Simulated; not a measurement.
# How far is this InP from the hull?

All numbers below come from DFT PBE, scalar-relativistic, plane waves, PAW. Settings: cutoff 420 eV, Γ-centred meshes spaced at most about 0.3 Å⁻¹, and about 0.25 Å⁻¹ or finer for metals (2π included), Gaussian smearing. No spin polarisation.

The zero of energy is the elements' standard structures at the same level; no fitted shifts are applied. The references include black phosphorus.

All energies are static (0 K, no zero-point motion). The reference form of P is held partly by dispersion forces, which this level lacks.

The competitors are the elements and 2 reference phases of this chemical system (from databases or known types: InP, InP3), relaxed at the same level; other known phases may be missing.

The candidate was reached from: a relaxed cell, shaken at random and relaxed again.

```yaml
crystal:
  lattice:
    - [3.23868, 0.00000, 0.00000]
    - [0.00000, 5.50770, 0.00000]
    - [0.00000, 0.00000, 5.47253]
  atoms:
    - { symbol: In, position: [0.25000, 0.50000, 0.25742] }
    - { symbol: In, position: [0.75000, 0.50000, 0.74258] }
    - { symbol: P, position: [0.75000, 0.00000, 0.86421] }
    - { symbol: P, position: [0.25000, 0.00000, 0.13579] }
```

Question: Where does it stand against these competitors?

Answer: Not the lowest form: another structure of the same formula lies lower. Its formation energy is -0.040 eV/atom. The lowest competing phase at this composition is this:

```
phase      space group             source  share of atoms  ΔE_f (eV/atom)
  InP  F-43m (No. 216)  Materials Project          1.0000          -0.245
```

The candidate lies 0.20 eV/atom above this phase. The candidate matches no cell in the subsets of the Crystallography Open Database and the Materials Project at hand. A phase this far over the hull is unlikely to be made. It holds P–P chains (shortest 2.20 Å).
